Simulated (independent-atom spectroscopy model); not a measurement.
Model calculation of the refractive index n = 1 − δ + i β from Henke atomic scattering factors, independent atoms; the tables cover 30 eV to 30 keV.

The intended calculation: Ce₃Sn₇, density 7.534 g/cm³, photon energy 1253.6 eV.

Q: This was typed. What does the program do?

```yaml
formula: Ce3Sn7
density: 7.534   # g/cm3
photon_energy: 45000   # eV
```

A: It refuses the input: photon energy outside the tables. The typed 45000 eV is above 30 keV. The sound input gives δ = 6.776e-04 and β = 3.461e-04.
